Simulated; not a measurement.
B6P:
```xyz
14
Lattice="2.9847 1.7232 3.9295 -2.9847 1.7232 3.9295 0.0000 -3.4465 3.9295" Properties=species:S:1:pos:R:3 pbc="T T T"
B     -1.5930     0.9197     4.2643
B      1.5930    -0.9197     7.5243
B      0.0000    -1.8394     4.2643
B      0.0000     1.8394     7.5243
B      1.5930     0.9197     4.2643
B     -1.5930    -0.9197     7.5243
B     -0.9342     0.5394     1.3860
B      0.9342    -0.5394    10.4025
B      0.0000    -1.0787     1.3860
B      0.0000     1.0787    10.4025
B      0.9342     0.5394     1.3860
B     -0.9342    -0.5394    10.4025
P      0.0000     0.0000     4.7749
P      0.0000     0.0000     7.0136
```

Tensor components refer to the Cartesian frame of this cell.

Give the high-frequency dielectric tensor and the Born effective charge tensors of the independent atoms from DFPT, the unnamed program at the PBEsol level (PAW).


ε∞:
```
7.61  0.00  0.00
0.00  7.61  0.00
0.00  0.00  7.62
```
Z* of atom 1 (B), rows: field, columns: displacement, in e:
```
 0.04  -0.32   0.12
-0.32  -0.33  -0.07
 0.27  -0.16  -0.38
```
Z* of atom 7 (B), rows: field, columns: displacement, in e:
```
-0.06  -0.14  -0.19
-0.14  -0.22   0.11
-0.32   0.18  -0.01
```
Z* of atom 13 (P), rows: field, columns: displacement, in e:
```
0.86  0.00  0.00
0.00  0.86  0.00
0.00  0.00  1.16
```

Space group R-3m. The workflow started from a Materials Project entry (that database holds measured and hypothetical structures alike); the Crystallography Open Database copy checked does not list it. Whether it is the stable phase at ambient conditions was not checked. The cell was relaxed with PBEsol under the symmetry of its start; whether a distortion lowers the energy is not shown.

Potentials: the earlier of the program's two PAW sets. The files were generated under PBE; for other functionals the program regenerates the frozen cores, and for LDA and PBEsol the local potential too.
